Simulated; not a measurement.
# Property card for FeBiO3

FeBiO$_{3}$:
```cif
data_Bi2Fe2O6
_chemical_formula_sum 'Fe2 Bi2 O6'
_space_group_name_H-M_alt 'P 1'
_space_group_IT_number 1
_cell_length_a 5.69356
_cell_length_b 5.69356
_cell_length_c 5.69356
_cell_angle_alpha 59.152
_cell_angle_beta 59.152
_cell_angle_gamma 59.152
loop_
_space_group_symop_operation_xyz
  'x, y, z'
loop_
_atom_site_label
_atom_site_type_symbol
_atom_site_fract_x
_atom_site_fract_y
_atom_site_fract_z
_atom_site_occupancy
Fe1 Fe 0.77725 0.77725 0.77725 1
Fe2 Fe 0.27725 0.27725 0.27725 1
Bi1 Bi 0.49999 0.49999 0.49999 1
Bi2 Bi 0.99999 0.99999 0.99999 1
O1 O 0.56456 0.11312 0.96815 1
O2 O 0.11312 0.96815 0.56456 1
O3 O 0.96815 0.56456 0.11312 1
O4 O 0.46814 0.61312 0.06456 1
O5 O 0.06456 0.46814 0.61312 1
O6 O 0.61312 0.06456 0.46814 1
```
The run is spin-polarised; directions of the spins, atom by atom: ↑ ↓ 0 0 0 0 0 0 0 0.

Space group R3c (No. 161); conventional cell a = b = 5.620 Å, c = 14.035 Å, α = β = 90.00°, γ = 120.00°.

Method: plane-wave PAW PBE. Geometry: relaxed at this level of theory. Other levels are named where they apply.

**Cell and energy**

Volume per atom: 12.80 Å³
Density: 8.12 g/cm³
Formation energy from the elements (no fitted shifts): -1.20 eV/atom

**Electronic structure**

* **Band gap**: 1.07 eV (smallest direct gap 1.07 eV)
* **Valence-band maximum**: on the Γ–T line, 81 % of the way from Γ
* **Conduction-band minimum**: at T
* **Electron effective mass**: 7.5, 7.5, 14 mₑ (principal values)
* **Hole effective mass**: 1.8, 4.9, 4.9 mₑ (principal values)

**Magnetism**

Magnetic order: antiferromagnetic
Net moment: 0.00 μB per atom

**Mechanics**

- Bulk modulus (Birch–Murnaghan fit) = 853 kbar
- Pressure derivative B′ = 7.4

The PBE relaxation kept the symmetry of its start, as lowered by the spin order. The final state is antiferromagnetic, chosen from 4 collinear starts compared on coarse meshes (ties went to the first, and starts can fall back to one state), not a proven ground state. Textbook magnetic order: antiferromagnetic. No Hubbard U is applied. Point labels and valley counts follow the cell and symmetry of the run, lower than the named group. The references are the lowest solids computed at this level, not always the standard phases (solids in place of the gases). Spin–orbit coupling is left out wherever it is not named.

Potentials: the earlier of the program's two PAW sets.
